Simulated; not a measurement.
## SrMg (Fm-3m), tetragonal deformation path

These are results of DFT PBE, scalar-relativistic, plane waves, PAW, not measurements. The runs took a 420 eV cutoff, a Γ-centred 14×14×14 mesh and Gaussian smearing (0.15 eV). No spin polarisation. Energies are free energies at this smearing, counted from the undisturbed cell; pressure is positive in compression.

The starting cell (as given, not relaxed at this level; it stands at 0.1 GPa, and it needn't be the usual structure):

```
Sr Mg
1.0
     0.00000    3.49951    3.49951
     3.49951    0.00000    3.49951
     3.49951    3.49951    0.00000
Sr Mg
1 1
Cartesian
  3.4995 3.4995 3.4995
  0.0000 0.0000 0.0000
```

At fixed volume and fractional coordinates, lengths along (0.000, 0.000, 1.000) are scaled against those across it; ρ is that ratio over its starting value. The cell is metallic on the mesh throughout.

| ρ | ΔE (meV/atom) | pressure (GPa) |
| --- | --- | --- |
| 0.707 | ? | ? |
| 0.780 | ? | ? |
| 0.850 | 127.4 | 0.9 |
| 1.000 | 0.0 | 0.1 |
| 1.200 | 126.8 | 1.2 |
| 1.300 | 247.9 | 2.3 |
| 1.414 | 409.3 | 3.7 |

Give the withheld values.

ΔE (meV/atom) at ρ = 0.707: 638.0; pressure (GPa) at ρ = 0.707: 3.5; ΔE (meV/atom) at ρ = 0.780: 310.0; pressure (GPa) at ρ = 0.780: 1.9.

Time and hardware: 7 of the runs behind this (PBE single point; inputs of 2 atoms) needed 5.5 to 13 s of wall time each (median 13 s), on one thread (processor not recorded). The program was a development build.
